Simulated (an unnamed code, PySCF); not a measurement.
A molecule has these computed properties:

```
Item                                                                                                                                                                                                      Result
-------------------------------------------------------------------------------------------------------------------------------------------------------------------------------------------------  -------------
highest occupied level (ωB97X/def2-TZVPD, PySCF; gas phase, geometry B3LYP-D3(BJ)/def2-TZVP)                                                                                                            -9.55 eV
dipole moment (PBE/def2-TZVPD, PySCF; gas phase, geometry B3LYP-D3(BJ)/def2-TZVP)                                                                                                                         0.00 D
atomisation energy (CCSD(T)/CBS(def2-TZVPP,def2-QZVPP) + [CCSDT(Q) - CCSD(T)]/def2-TZVPP + [CCSDTQ - CCSDT(Q)]/def2-SVP, the unnamed code; electronic, to ground-state atoms. No spin-orbit coupling)        47.4 kcal/mol
highest occupied level (PBE/def2-TZVPD, PySCF; gas phase, geometry B3LYP-D3(BJ)/def2-TZVP)                                                                                                              -6.29 eV
orbital gap (ωB97X/def2-TZVPD, PySCF; gas phase, geometry B3LYP-D3(BJ)/def2-TZVP)                                                                                                                        7.81 eV
mean static polarisability (ωB97X/def2-TZVPD, PySCF; gas phase, geometry B3LYP-D3(BJ)/def2-TZVP)                                                                                                      72.3 bohr³
vertical electron affinity (to the doublet; negative means unbound) (CCSD(T)/CBS(def2-TZVPPD,def2-QZVPPD), the unnamed code; geometry B3LYP-D3(BJ)/def2-TZVP (unnamed code). Frozen core, no spin-orbit coupling)        1.83 eV
mean static polarisability (PBE/def2-TZVPD, PySCF; gas phase, geometry B3LYP-D3(BJ)/def2-TZVP)                                                                                                        73.2 bohr³
dipole moment (ωB97X/def2-TZVPD, PySCF; gas phase, geometry B3LYP-D3(BJ)/def2-TZVP)                                                                                                                       0.00 D
```

### Question
Which substance is it?
A) GaI2 (SMILES [I][Ga][I], multiplicity 2)
B) I2 (SMILES II)
C) I2Sn (SMILES [I][Sn][I])
D) H2ISi⁺ (SMILES [SiH2+]I, charge +1)

### Answer
B, I2 (SMILES II). The others differ: GaI2 (SMILES [I][Ga][I], multiplicity 2) has dipole moment 1.30 D (ωB97X/def2-TZVPD, PySCF; gas phase, geometry B3LYP-D3(BJ)/def2-SVP) and dipole moment 1.01 D (PBE/def2-TZVPD, PySCF; gas phase, geometry PBE0-D3(BJ)/def2-SVP); I2Sn (SMILES [I][Sn][I]) has dipole moment 2.52 D (PBE/def2-TZVPD, PySCF; gas phase, geometry B3LYP-D3(BJ)/def2-SVP) and mean static polarisability 129 bohr³ (PBE/def2-TZVPD, PySCF; gas phase, geometry B3LYP-D3(BJ)/def2-SVP); H2ISi⁺ (SMILES [SiH2+]I, charge +1) has highest occupied level -12.74 eV (PBE/def2-TZVPD, PySCF) and mean static polarisability 53.5 bohr³ (PBE/def2-TZVPD, PySCF).

The unnamed code is a quantum-chemistry and plane-wave program.
